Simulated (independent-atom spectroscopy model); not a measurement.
# Zn₃SiNi₂: ion backscattering

Material: Zn₃SiNi₂, density 7.639 g/cm³ (from a DFT-relaxed cell). Calculated for a thin film: kinematic factor at the mean atomic weight, Rutherford cross section in the laboratory frame with L'Ecuyer screening, area = atoms × cross section. Energy loss, isotope splitting and nuclear resonances are left out, resolution is ideal, and atoms about as light as the ion give no peak.

Conditions: 3 MeV ⁷Li ions, scattering angle 165°.

```
energy (keV)  assignment  relative intensity  kinematic factor  cross section (b/sr)
        1099          Si                 6.6            0.3665                 0.232
        1871          Ni                57.8            0.6236                  1.02
        1964          Zn               100.0            0.6547                  1.17
```

Problem. How do the shares of the listed intensity compare with the atomic fractions?

Solution. Zn: 60.8 % of the intensity, 50.0 % of the atoms; Ni: 35.2 % of the intensity, 33.3 % of the atoms; Si: 4.0 % of the intensity, 16.7 % of the atoms. The Rutherford cross section grows roughly as Z².
